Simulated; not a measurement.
B2O3 in space group Cmc2_1 (No. 36; B on 8b, O on 4a, O on 8b) at seven volumes, DFT-PBEsol with PAW potentials, shape and atoms relaxed at each. One row is withheld.

```csv
V (Å³/atom),P (GPa)
6.808,16.56
7.032,?
7.256,4.99
7.481,0.00
7.705,-4.62
7.930,-9.00
8.154,-13.15
```

Problem. Fit the shown pressures and predict the withheld one.

Solution. Third-order Birch–Murnaghan: P = (3/2)B₀(x^(7/2) − x^(5/2))[1 + (3/4)(B′ − 4)(x − 1)] with x = (V₀/V)^(2/3). Least squares on the six rows gives V₀ = 7.481 Å³/atom, B₀ = 163.9 GPa, B′ = 1.66. At V = 7.032, x = 1.0421 and P = 10.63 GPa. The run itself gave 10.44 GPa.

The workflow started from a Materials Project entry (that database holds measured and hypothetical structures alike); the Crystallography Open Database copy checked does not list it. COD files the formula under space group No. 144, 152. Its standing as an ambient phase is unchecked. The cell was relaxed with PBEsol under the symmetry of its start; whether a distortion lowers the energy is not shown.

Potentials: the later of the program's two PAW sets.
